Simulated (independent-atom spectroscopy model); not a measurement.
X-ray reflectivity of Cu / GaN

Model calculation of the specular X-ray reflectivity by Parratt recursion with Névot-Croce roughness and Henke factors; no beam divergence or background; θ is the grazing angle of incidence, not 2θ. Photon energy 8047.8 eV; layers from the top.

| layer | density (g/cm³) | thickness (nm) | roughness of its top (nm) |
| --- | --- | --- | --- |
| Cu | 8.62 | 3.05 | 0.75 |
| GaN | 6.15 | substrate | 0.44 |

(θ (°), log₁₀ R): (0.100, -0.01), (0.150, -0.01), (0.200, -0.01), (0.250, -0.02), (0.300, -0.03), (0.350, -0.40), (0.400, -0.85), (0.450, -1.12), (0.500, -1.34), (0.550, -1.53), (0.600, -1.70), (0.650, -1.87), (0.700, -2.02), (0.750, -2.18), (0.800, -2.33), (0.850, -2.49), (0.900, -2.65), (0.950, -2.82), (1.000, -2.99), (1.050, -3.16), (1.100, -3.35), (1.150, -3.55), (1.200, -3.76), (1.250, -3.99), (1.300, -4.24), (1.350, -4.51), (1.400, -4.82), (1.450, -5.13), (1.500, -5.40), (1.550, -5.52), (1.600, -5.47), (1.650, -5.39), (1.700, -5.31), (1.750, -5.27), (1.800, -5.25), (1.850, -5.26), (1.900, -5.28), (1.950, -5.32), (2.000, -5.38), (2.050, -5.44)

The reflectivity stays below one half from 0.35° on. Away from its ends the grid shows 1 minimum deeper than 0.02 in log₁₀ R, and log₁₀ R is -5.4 at 2.05°.
